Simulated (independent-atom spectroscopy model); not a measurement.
## P₃RuO₉: ion backscattering

Material: P₃RuO₉, density 3.117 g/cm³ (from a DFT-relaxed cell). Simulated ion backscattering from a thin film (Rutherford cross sections with L'Ecuyer screening, mean atomic weights, no energy loss or resonances); ideal resolution, and atoms about as light as the ion give no peak.

Conditions: 2 MeV ⁷Li ions, scattering angle 170°.

```
energy (keV)  assignment  relative intensity  kinematic factor  cross section (b/sr)
         309           O                19.9            0.1544                 0.124
         801           P                32.0            0.4005                 0.598
        1518          Ru               100.0            0.7588                  5.61
```
